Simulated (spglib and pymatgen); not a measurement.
# Li: a form to analyse

The cell below is in an arbitrary setting: basis, origin, orientation and order of atoms are not standard.

```
CELL_PARAMETERS angstrom
      1.51720    -2.62786     0.00000
      1.51720     2.62786   -10.21621
      1.51720     2.62786     0.00000
ATOMIC_POSITIONS crystal
  Li 0.33218 0.66768 0.21085
  Li 0.99885 0.91768 0.29418
  Li 0.66551 0.16768 0.37751
  Li 0.99885 0.41768 0.79418
```

### Question
Reduce this cell to its standard setting and name the space group.

### Answer
Hexagonal, point group 6/mmm, Pearson symbol hP4; the primitive cell holds 4 atoms. Sites, in one of the equivalent choices of origin:

Space group P6₃/mmc (No. 194); a = b = 3.0344 Å, c = 10.2162 Å, α = β = 90.00°, γ = 120.00°

```tsv
atom	site	symmetry	x	y	z
Li	2a	-3m.	0.0000	0.0000	0.0000
Li	2c	-6m2	0.3333	0.6667	0.2500
```

Coordinates from mp-976411 of the Materials Project (computed, not measured). Analysis: spglib and pymatgen, 0.01 Å.
